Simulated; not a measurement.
**Cr₃Rh: reading a single point**

```
CELL_PARAMETERS angstrom
4.64928 0.00000 0.00000
0.00000 4.64928 0.00000
0.00000 0.00000 4.64928
ATOMIC_POSITIONS crystal
Cr 0.25000 0.00000 0.50000
Cr 0.50000 0.75000 0.00000
Cr 0.75000 0.00000 0.50000
Cr 0.50000 0.25000 0.00000
Cr 0.00000 0.50000 0.75000
Cr 0.00000 0.50000 0.25000
Rh 0.00000 0.00000 0.00000
Rh 0.50000 0.50000 0.50000
```

Single point with PBE, no spin polarisation. Cutoff 420 eV, PAW datasets, 7×7×7 Γ-centred k mesh, fermi-dirac filling (width 0.1 eV).

- Electronic structure: It is a metal, with about 13 states/eV a cell as the mean within 0.25 eV of the Fermi level, mostly Cr d (78 %) and Rh d (18 %).
- Charges: Bader charges in e: Cr +0.43, Rh -1.28. In the mean Cr gives up most and Rh takes most.
- Stress: The pressure is -3.1 GPa (compression positive), so with the atoms held at these fractions the cell would first shrink.
- Formation energy: 0.07 eV an atom against the elements' usual phases (free molecules for gases, crystals otherwise, with no correction for O₂ or N₂), so at this geometry it isn't bound against them. Relaxing would lower it.

Origin: a known structure type with other elements, at an estimated volume, so it need not be a known compound. Caveats: no spin polarisation, so a magnetic state may lie lower.

The run behind this (8 atoms in its input) took 67 s (wall time) on one thread (processor not recorded). The program was a development build.
